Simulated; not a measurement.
# Is this Al4NiPt3 stable against decomposition?

Theory: DFT PBE, scalar-relativistic, plane waves, PAW. Settings: cutoff 420 eV, Γ-centred meshes spaced at most about 0.3 Å⁻¹, and about 0.25 Å⁻¹ or finer for metals (2π included), Gaussian smearing. No spin polarisation.

The zero of energy is the elements' standard structures at the same level; no fitted shifts are applied.

Temperature and zero-point effects are left out. Spin–orbit coupling, which can matter for Pt, is left out.

The competitors are the elements and 21 reference phases of this chemical system (from databases or known types, among them Al21Pt8, Al2Ni3, Al2NiPt, Al2Pt, Al3Ni, Al3Ni2, Al3Ni2Pt, Al3Ni5), relaxed at the same level; other known phases may be missing.

The candidate was reached from: Ni/Pt ordered on a cell of AlNi.

```yaml
crystal:
  lattice:
    - [6.03054, 0.00000, 0.00000]
    - [0.00000, 6.03054, 0.00000]
    - [0.00000, 0.00000, 3.10745]
  atoms:
    - { symbol: Al, position: [0.24040, 0.75960, 0.00000] }
    - { symbol: Al, position: [0.24040, 0.24040, 0.00000] }
    - { symbol: Al, position: [0.75960, 0.75960, 0.00000] }
    - { symbol: Al, position: [0.75960, 0.24040, 0.00000] }
    - { symbol: Ni, position: [0.00000, 0.00000, 0.50000] }
    - { symbol: Pt, position: [0.00000, 0.50000, 0.50000] }
    - { symbol: Pt, position: [0.50000, 0.50000, 0.50000] }
    - { symbol: Pt, position: [0.50000, 0.00000, 0.50000] }
```

The lowest competing mixture at this composition:

```csv
phase,space group,source,share of atoms,ΔE_f (eV/atom)
AlNi,P4/mmm (No. 123),Materials Project,0.2500,-0.653
AlPt,P2_13 (No. 198),Materials Project,0.7500,-1.033
```

Q: What are the hull's energy here, the candidate's formation energy and its margin?

A: The hull lies at -0.938 eV/atom, the weighted sum of the last column. The candidate has -0.849 eV/atom, which is 89 meV/atom above it. The candidate matches no cell in the subsets of the Crystallography Open Database and the Materials Project at hand. It is metastable at best. Whether it is a true minimum wasn't tested by phonons.
